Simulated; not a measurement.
Task: Each is relaxed and computed with PBEsol in a plane-wave PAW code. Which is the only metal?
A. LuH2, fluorite
B. HfO2, fluorite
C. NaCaH3, P-1 (Pearson symbol aP10)
D. CeO2, fluorite

Result: A, LuH2, fluorite. LuH2: metal; CeO2: gap 1.98 eV (indirect); NaCaH3: gap 1.78 eV (indirect); HfO2: gap 3.69 eV (direct). Not the usual ambient phase: HfO2, fluorite. Standing as an ambient phase not checked: LuH2, fluorite; NaCaH3, P-1 (Pearson symbol aP10). Perhaps ordered models of mixed-site phases: NaCaH3, P-1 (Pearson symbol aP10). All cells were relaxed under the symmetry of their starts (and spin orders); stability against distortions was not tested throughout. Rows with no word on spin ran without spin polarisation. No Hubbard U is applied. Scalar-relativistic: spin–orbit coupling is off unless named, which matters more the heavier the elements.

Potentials: the later of the program's two PAW sets.
